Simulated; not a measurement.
A generated cell, not matched to a known phase here, of LiTaTe₃: R3c, hexagonal axes (No. 161), hR10; a = b = 7.033 Å, c = 18.223 Å, α = β = 90.00°, γ = 120.00°; Li 6a (0.000, 0.000, 0.319); Ta 6a (0.000, 0.000, 0.489); Te 18b (0.012, 0.325, 0.081). Method: PBEsol (plane waves to 420 eV, PAW, scalar-relativistic). Element references, the lowest calculated here: Te (P3₁21), Li (Fm-3m, not the ambient form), Ta (Im-3m).

Total energies (eV/atom, σ → 0; comparable only within this code, potentials and settings):

```json
[
 {"phase": "LiTaTe3 (R3c)", "E (eV/atom)": "-6143.185"},
 {"phase": "Te (P3₁21)", "E (eV/atom)": "-6901.513"},
 {"phase": "Li (Fm-3m)", "E (eV/atom)": "-203.001"},
 {"phase": "Ta (Im-3m)", "E (eV/atom)": "-9806.499"}
]
```

Task: What is the formation energy of this R3c form of LiTaTe3 from the elements?

Result: E_f = -6143.185 − [1 × (-203.001) + 1 × (-9806.499) + 3 × (-6901.513)] / 5 = -0.38 eV/atom (-1.9 eV per formula unit).

A lower structure of this composition may exist, and whether it forms at all is not checked here.

Static energies, no anion corrections, no zero-point energy. Values are rounded to 0.01 eV/atom. Not shown to be the ambient phase of their composition (a lower form may be missing, and a cell relaxed within its start's symmetry can be a saddle point): LiTaTe3 (R3c). Spin-orbit coupling is missing from these energies, which matters for elements this heavy. The compounds carry no spin polarisation.
